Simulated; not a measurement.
Input and command of a calculation (plane waves; scalar-relativistic PAW potentials unless the input names others):

```yaml
crystal:
  lattice:
    - [-3.0375830675, 2.9436775756, 3.0375787478]
    - [3.0375830675, -2.9436775756, 3.0375787478]
    - [3.0375830675, 2.9436775756, -3.0375787478]
  ATOMS:
    - { symbol: Cr, position: [0.0, 0.0, 0.0], spin: -1.11 }
    - { symbol: Cr, position: [0.5, 0.5, 0.0], spin: -1.11 }
    - { symbol: Al, position: [0.5, 0.0, 0.5] }
    - { symbol: Al, position: [0.0, 0.5, 0.5] }
    - { symbol: Cr, position: [0.5, 0.5, 0.5], spin: 1.11 }
    - { symbol: Al, position: [0.0, 0.0, 0.5] }
    - { symbol: Al, position: [0.0, 0.5, 0.0] }
    - { symbol: Cr, position: [0.5, 0.0, 0.0], spin: 1.11 }
basis:
  ecutwfc: 420
kpoints:
  mp_grid: { grid: [8, 8, 8] }
hamiltonian:
  xc: pbe
scf:
  occupations: { method: gaussian, width: 0.1 }
  max_iter: 60
output:
  forces: true
  eigenvalues: true
  stress: true
magnetization:
  spin_polarized: true
```

```bash
dft run input.yaml --threads 1 --pin off --max-ram 2560MiB --backend cpu --events-out ev --progress --plain --runs-dir out
```

Task: What is wrong with this input?

Result: The program refuses it, because of a misspelt key (the key crystal.atoms typed as ATOMS). With the key spelt rightly it is accepted.

Abridged log:
```
Error: YAML parse error: error: line 6 column 3: unknown field `ATOMS`, expected one of checkpoint, saddle_side, structure_sha256, lattice, periodic, space_group, setting, atoms, reduce_to_primitive, conventional_axes, supercell, defects, symmetry, host
 --> <input>:6:3
  |
4 |     - [3.0375830675, -2.9436775756, 3.0375787478]
5 |     - [3.0375830675, 2.9436775756, -3.0375787478]
6 |   ATOMS:
  |   ^ unknown field `ATOMS`, expected one of checkpoint, saddle_side, structure_sha256, lattice, periodic, space_group, setting, atoms, reduce_to_primitive, conventional_axes, supercell, defects, symmetry, host
7 |     - { symbol: Cr, position: [0.0, 0.0, 0.0], spin: -1.11 }
8 |     - { symbol: Cr, position: [0.5, 0.5, 0.0], spin: -1.11 }
  |
```